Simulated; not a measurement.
# Si (P6_3/mmc), zone-centre modes

Theory: DFT LDA, scalar-relativistic, plane waves, PAW. The runs took a 420 eV cutoff, a Γ-centred 10×6×6 mesh and Gaussian smearing (0.03 eV). No spin polarisation.

The undisturbed cell (relaxed at this level; this form isn't the usual structure):

```
Si
1.0
    -3.80198    0.00000    0.00000
     0.00000    0.00000   -6.28912
     0.00000   -6.58521    0.00000
Si
8
Direct
  0.50000 0.93697 0.16667
  0.00000 0.93697 0.66667
  0.00000 0.43697 0.33333
  0.50000 0.43697 0.83333
  0.50000 0.56303 0.16667
  0.00000 0.56303 0.66667
  0.00000 0.06303 0.33333
  0.50000 0.06303 0.83333
```

Harmonic modes by finite displacements of 0.02 Å, without the LO–TO term. The cell doubles the primitive one, so its zone centre also holds the primitive cell's point q = (0, 1/2, 0).

**Question.** At this geometry, is the structure stable against these modes?

**Answer.** Yes: no mode is imaginary beyond 10 cm⁻¹, and only the three translations lie near zero.

**Question.** List the wavenumbers in cm⁻¹.

**Answer.** 0, 0, 0, 95, 95, 101, 118, 167, 196, 303, 348, 372, 402, 415, 423, 463, 466, 485, 491, 492, 492, 507, 507, 508.

Cost: 1 run of about 3.3 core-minutes, on Arm Neoverse V1 (shared hosts).